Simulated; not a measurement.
**The Lu–Be system**

Method: DFT PBE, scalar-relativistic, plane waves, PAW. All cells share a 420 eV cutoff and Γ-centred k meshes spaced at most about 0.3 Å⁻¹ (about 0.25 or finer for metals, 2π included). No spin polarisation.

Formation energies are uncorrected and refer to the elements' standard structures at the same level.

All energies are static (0 K, no zero-point motion).

Database cells and invented structures were relaxed alike (other known phases may be missing); the table has the lowest at each composition. Materials Project cells can be hypothetical.

```csv
phase,lowest structure,reached from,V (Å³/atom),ΔE_f (eV/atom),above hull (eV/atom),gap on mesh (eV)
LuBe,Pm-3m (No. 221),MgNi type (Pm-3m),18.3,0.058,0.154,0.00
LuBe4,Im-3m (No. 229),NiHg4 type (Im-3m),21.5,1.793,1.945,0.00
LuBe6,Pm-3m (No. 221),CaB6 type (Pm-3m),14.8,0.858,1.022,0.00
LuBe13,Fm-3c (No. 226),a Materials Project cell,9.2,-0.177,0.000,0.00
```

On the hull of the phases computed: LuBe13.

LuBe in this cell would release 154 meV/atom by parting into 46.2 % Lu + 53.8 % LuBe13 (shares of atoms). LuBe6 in this cell would release 1.02 eV/atom by parting into 7.7 % Lu + 92.3 % LuBe13 (shares of atoms). LuBe4 in this cell would release 1.95 eV/atom by parting into 13.8 % Lu + 86.2 % LuBe13 (shares of atoms). Some candidate types were left out of the draw beforehand, so a known form may be missing.
